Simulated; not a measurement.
V2O3 (corundum, R-3c) at seven volumes, the unnamed program at the PBEsol level (PAW), shape and atoms relaxed at each. One row is withheld.

```
V (Å³/atom)  P (GPa)
-----------  -------
8.527          28.40
8.808          17.60
9.090           8.19
9.371           0.00
9.652              ?
9.933         -12.92
10.214        -17.93
```

### Question
Fit the shown pressures and predict the withheld one.

### Answer
P = (3/2)B₀(x^(7/2) − x^(5/2))[1 + (3/4)(B′ − 4)(x − 1)] with x = (V₀/V)^(2/3). Least squares on the six rows gives V₀ = 9.374 Å³/atom, B₀ = 249 GPa, B′ = 3.99. At V = 9.652, x = 0.9807 and P = -6.87 GPa. The run itself gave -6.99 GPa.

The cell was relaxed with PBEsol under the symmetry of its start. The final state is ferromagnetic, chosen from 5 collinear starts compared on coarse meshes (ties went to the first, and starts can fall back to one state), not a proven ground state. No Hubbard U is applied.

Potentials: the earlier of the program's two PAW sets. The files were generated under PBE; for other functionals the program regenerates the frozen cores, and for LDA and PBEsol the local potential too.
